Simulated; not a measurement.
Al2Pt (fluorite or antifluorite type), relaxed and computed with several functionals (plane waves, PAW).

| functional | a (Å) | ΔH_f (eV/atom) | B₀ by P(V) fit (GPa) |
|---|---|---|---|
| LDA | 5.853 | -0.91 | 145 |
| PBEsol | 5.897 | -0.87 | 139 |
| r²SCAN | (withheld) | (withheld) | (withheld) |
| PBE | 5.946 | -0.88 | 129 |

**Question.** Some entries are withheld; supply them.

**Answer.** 
- r²SCAN, a (Å): 5.904
- r²SCAN, ΔH_f (eV/atom): -0.97
- r²SCAN, B₀ by P(V) fit (GPa): 142

All cells were relaxed under the symmetry of their starts (and spin orders); stability against distortions was not tested throughout. Rows with no word on spin ran without spin polarisation. Scalar-relativistic: spin–orbit coupling is off unless named, which matters more the heavier the elements.

Potentials: the later of the program's two PAW sets.

The program is a plane-wave DFT code.

Formation energies count from the lowest solids of the elements computed at the same level, not from gases.
